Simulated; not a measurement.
Molecular dynamics on a 2×2×2 supercell (32 atoms) of CaTiN2 (ordering on rocksalt), relaxed with r2SCAN. Forces come from PBEsol in a PAW code: Langevin thermostat and barostat (NPT), 450 K, steps of 1 fs. Computed, non-magnetic; the trajectory is short and the cell small, so nothing here is a converged average. The structure comes from a prototype and may be hypothetical.

```yaml
crystal:
  lattice:
    - [6.4488985628, 0.0, 0.0]
    - [0.0, 6.4488985628, 0.0]
    - [0.0, 0.0, 8.8990165919]
  atoms:
    - { symbol: Ca, position: [0.0, 0.0, 0.0] }
    - { symbol: "N", position: [0.0, 0.0, 0.25] }
    - { symbol: Ti, position: [0.25, 0.25, 0.25] }
    - { symbol: "N", position: [0.25, 0.25, 0.0] }
    - { symbol: Ca, position: [0.0, 0.0, 0.5] }
    - { symbol: "N", position: [0.0, 0.0, 0.75] }
    - { symbol: Ti, position: [0.25, 0.25, 0.75] }
    - { symbol: "N", position: [0.25, 0.25, 0.5] }
    - { symbol: Ca, position: [0.0, 0.5, 0.0] }
    - { symbol: "N", position: [0.0, 0.5, 0.25] }
    - { symbol: Ti, position: [0.25, 0.75, 0.25] }
    - { symbol: "N", position: [0.25, 0.75, 0.0] }
    - { symbol: Ca, position: [0.0, 0.5, 0.5] }
    - { symbol: "N", position: [0.0, 0.5, 0.75] }
    - { symbol: Ti, position: [0.25, 0.75, 0.75] }
    - { symbol: "N", position: [0.25, 0.75, 0.5] }
    - { symbol: Ca, position: [0.5, 0.0, 0.0] }
    - { symbol: "N", position: [0.5, 0.0, 0.25] }
    - { symbol: Ti, position: [0.75, 0.25, 0.25] }
    - { symbol: "N", position: [0.75, 0.25, 0.0] }
    - { symbol: Ca, position: [0.5, 0.0, 0.5] }
    - { symbol: "N", position: [0.5, 0.0, 0.75] }
    - { symbol: Ti, position: [0.75, 0.25, 0.75] }
    - { symbol: "N", position: [0.75, 0.25, 0.5] }
    - { symbol: Ca, position: [0.5, 0.5, 0.0] }
    - { symbol: "N", position: [0.5, 0.5, 0.25] }
    - { symbol: Ti, position: [0.75, 0.75, 0.25] }
    - { symbol: "N", position: [0.75, 0.75, 0.0] }
    - { symbol: Ca, position: [0.5, 0.5, 0.5] }
    - { symbol: "N", position: [0.5, 0.5, 0.75] }
    - { symbol: Ti, position: [0.75, 0.75, 0.75] }
    - { symbol: "N", position: [0.75, 0.75, 0.5] }
kpoints:
  mp_grid: { grid: [2, 2, 2] }
hamiltonian:
  xc: pbesol
scf:
  occupations: { method: fermi_dirac, width: 0.039 }
md:
  ensemble: npt_langevin
  temperature: 450
  timestep: 1.0
  n_steps: 40
  initial_velocities: maxwell_boltzmann
  seed: 8532
```

Run as `dft run input.yaml --threads 4 --pin off --max-ram 3686MiB --backend cpu --events-out ev --progress --plain --runs-dir out`. Wall time 5.7 min on 4 threads of Arm Neoverse V1 (shared host), load about 0.9 per core; peak host memory 2 GiB.

```csv
step,t (fs),T (K),free energy F from step 0 (meV/atom),kinetic energy (meV/atom),pressure (GPa),volume (Å³/atom),largest force (eV/Å)
0,0,436,0.0,56.3,-3.97,11.57,0.00
1,1,436,0.2,56.3,-3.94,11.56,0.20
2,2,432,0.8,55.9,-3.86,11.56,0.40
3,3,418,1.7,54.1,-3.74,11.55,0.59
4,4,418,3.0,54.1,-3.57,11.55,0.77
5,5,391,4.6,50.5,-3.39,11.54,0.95
6,6,372,6.4,48.1,-3.18,11.53,1.12
7,7,345,8.4,44.6,-2.97,11.52,1.29
8,8,323,10.5,41.8,-2.73,11.50,1.43
9,9,291,12.5,37.6,-2.48,11.49,1.54
10,10,287,14.5,37.1,-2.18,11.48,1.61
11,11,271,16.3,35.0,-1.86,11.46,1.66
12,12,241,18.0,31.2,-1.55,11.45,1.70
13,13,223,19.4,28.8,-1.21,11.43,1.72
14,14,223,20.6,28.8,-0.83,11.41,1.73
15,15,227,21.6,29.3,-0.41,11.40,1.71
16,16,221,22.3,28.6,0.00,11.38,1.67
17,17,216,22.9,27.9,0.42,11.36,1.63
18,18,223,23.2,28.8,0.82,11.34,1.60
19,19,216,23.3,27.9,1.19,11.32,1.70
20,20,209,23.1,27.0,1.54,11.31,1.81
21,21,220,22.6,28.5,1.85,11.30,1.91
22,22,234,21.9,30.2,2.12,11.29,2.02
23,23,243,20.9,31.5,2.37,11.28,2.13
24,24,245,19.7,31.6,2.58,11.27,2.23
25,25,271,18.4,35.0,2.79,11.27,2.33
26,26,283,16.9,36.6,3.01,11.26,2.43
27,27,306,15.3,39.5,3.24,11.26,2.53
28,28,308,13.4,39.9,3.42,11.26,2.62
29,29,343,11.3,44.3,3.63,11.26,2.73
30,30,346,8.9,44.7,3.75,11.27,2.83
31,31,366,6.4,47.3,3.85,11.28,2.93
32,32,385,3.7,49.7,3.89,11.29,3.03
33,33,396,0.9,51.2,3.87,11.31,3.13
34,34,430,-2.1,55.6,3.85,11.33,3.24
35,35,451,-5.3,58.4,3.79,11.35,3.33
36,36,457,-8.8,59.0,3.69,11.37,3.41
37,37,467,-12.6,60.3,3.58,11.40,3.47
38,38,488,-16.6,63.1,3.47,11.43,3.51
39,39,524,-20.8,67.7,3.37,11.46,3.52
40,40,568,-25.2,73.5,3.29,11.49,3.51
```

The temperature starts at 436 K, is lowest at step 20 (209 K, 20 fs) and ends at 568 K. The atoms start on their lattice sites with kinetic energy alone, so much of it first passes into potential energy.

Positions (Å) and forces (eV/Å) at step 40:
```
cell (Å): 6.435 0.000 0.000; 0.000 6.435 0.000; 0.000 0.000 8.880
Ca   0.002  -0.020  -0.047     0.327   0.192   0.693
N   -0.279   0.095   2.263     0.319   0.108  -1.092
Ti   1.535   1.523   2.259     0.625   1.767   2.962
N    1.689   1.548  -0.361    -0.480   0.140   0.361
Ca  -0.012  -0.030   4.430     0.080   0.605   0.579
N    0.004  -0.034   6.644    -0.136  -0.649  -0.306
Ti   1.708   1.630   6.711    -1.010   0.636  -0.090
N    1.545   1.596   4.338     0.910  -0.874  -1.484
Ca   0.017   3.145   0.076     0.254   0.671  -1.313
N    0.013   3.103   2.258    -0.543  -0.488  -0.197
Ti   1.751   4.770   2.204     0.065  -1.071  -1.374
N    1.618   4.834   0.254     0.011  -0.013   0.654
Ca  -0.010   3.164   4.469    -0.497   0.330  -1.125
N    0.137   3.215   6.578     0.264   0.465   1.818
Ti   1.589   4.779   6.526    -0.707  -1.040  -0.775
N    1.555   4.808   4.468     0.422   0.221   1.289
Ca   3.271  -0.012  -0.026    -0.131  -0.194   0.513
N    3.116  -0.031   2.223    -0.096  -0.107  -0.019
Ti   4.780   1.585   2.379     0.361   0.181   1.651
N    4.819   1.637  -0.339     0.089  -0.003  -0.693
Ca   3.204  -0.062   4.465    -0.291   0.844  -0.617
N    3.477  -0.057   6.632    -0.552  -0.211   0.067
Ti   4.849   1.628   6.680     0.748  -0.526   1.311
N    4.737   1.611   4.303     0.296   0.102  -1.292
Ca   3.236   3.246  -0.005     0.162  -0.179   0.458
N    2.957   3.077   2.226    -0.278   0.016  -0.441
Ti   4.944   4.958   2.224    -0.173  -0.265  -0.185
N    4.902   4.806   0.314    -0.392  -0.011  -0.342
Ca   3.153   3.246   4.419     0.746  -0.680   0.061
N    3.236   3.334   6.662    -0.154   0.142  -0.514
Ti   4.793   4.904   6.608     0.406   0.160  -1.218
N    4.865   4.824   4.363    -0.643  -0.267   0.659
```
